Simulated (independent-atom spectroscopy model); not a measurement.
## SmMg₂: X-ray fluorescence

Material: SmMg₂, density 4.1 g/cm³ (from a cell in the Crystallography Open Database). Calculated with the Sherman equation for a thick sample under monochromatic light: primary fluorescence only, ideal detector. Only a fixed set of main lines is modelled (Kα, Kβ; from Sc Lℓ, Lη, Lα, Lβ1-4,6,15, Lγ1-3; from Gd Mα and Mβ, which are rough), and Siegbahn partners within 80 eV are merged at their weighted mean. Lines under 1 keV or 0.3 % are left out.

Conditions: 15 keV photons, incidence 45°, take-off 45° from the surface.

```
energy (keV)  assignment  relative intensity  depth (μm)
       4.993       Sm Lℓ                 3.2         4.8
       5.589       Sm Lη                 1.5         6.0
       5.633    Sm Lα1,2               100.0         6.1
       6.196      Sm Lβ4                11.7         7.3
       6.206      Sm Lβ1                71.6         7.4
       6.317      Sm Lβ3                17.6         7.6
       6.370      Sm Lβ6                 1.2         7.7
       6.587   Sm Lβ2,15                22.3         8.2
       7.183      Sm Lγ1                 8.1         4.8
       7.482    Sm Lγ2,3                 3.9         4.1
```

The depth is the 1/e sampling depth of each line in this geometry.

No peak is listed for Mg: its lines are not excited, lie outside the range or fall under the cut.
